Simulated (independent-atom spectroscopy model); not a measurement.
# Na₄BeAlSi₄ClO₁₂: X-ray fluorescence

Material: Na₄BeAlSi₄ClO₁₂, density 2.275 g/cm³ (from a DFT-relaxed cell). Simulated primary fluorescence of a thick homogeneous sample (Sherman equation, xraylib cascade cross sections); no secondary enhancement or detector response. Only a fixed set of main lines is modelled (Kα, Kβ; from Sc Lℓ, Lη, Lα, Lβ1-4,6,15, Lγ1-3; from Gd Mα and Mβ, which are rough), and Siegbahn partners within 80 eV are merged at their weighted mean. Lines under 1 keV or 0.3 % are left out.

Conditions: 8.048 keV photons, incidence 30°, take-off 60° from the surface.

| energy (keV) | assignment | relative intensity | depth (μm) |
| --- | --- | --- | --- |
| 1.041 | Na Kα1,2 | 5.3 | 1.5 |
| 1.487 | Al Kα1,2 | 7.2 | 2.4 |
| 1.740 | Si Kα1,2 | 63.7 | 3.1 |
| 1.836 | Si Kβ1,3 | 2.0 | 3.5 |
| 2.622 | Cl Kα1,2 | 100.0 | 5.0 |
| 2.816 | Cl Kβ1,3 | 9.7 | 6.0 |

The depth is the 1/e sampling depth of each line in this geometry.

No peak is listed for Be, O: its lines are not excited, lie outside the range or fall under the cut.
